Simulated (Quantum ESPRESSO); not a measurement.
HgSe is modelled in the trigonal space group P3₂21 (No. 154), Pearson symbol hP6. Conventional cell: a = b = 4.275 Å, c = 9.782 Å, α = β = 90.00°, γ = 120.00°. Se on 3b sees 2 Hg at 2.553 Å and 2 Hg at 3.052 Å and 2 Hg at 3.377 Å. Hg on 3a has 2 Se at 2.553 Å and 2 Se at 3.052 Å and 2 Se at 3.377 Å (octahedral). (Neighbours: up to the widest gap in distance over summed covalent radii, below 1.35, at either atom; cation-cation contacts left out.)

Cell and atoms were relaxed with PBE+D3(BJ) from Materials Project entry mp-1018722, within its symmetry.

Q: What does norm-conserving PBE (stringent potentials; Quantum ESPRESSO, 104 Ry, no spin-orbit coupling) give for the electronic structure near the Fermi level?

A: The PBE gap is indirect, 0.66 eV, from A to Γ; the smallest direct gap is 0.71 eV. Spin-orbit coupling is left out, which matters for elements this heavy: edges can move by tenths of an eV.

This is not the ordinary phase of the substance; no match was found in the copy of COD used, and its stability was not checked.
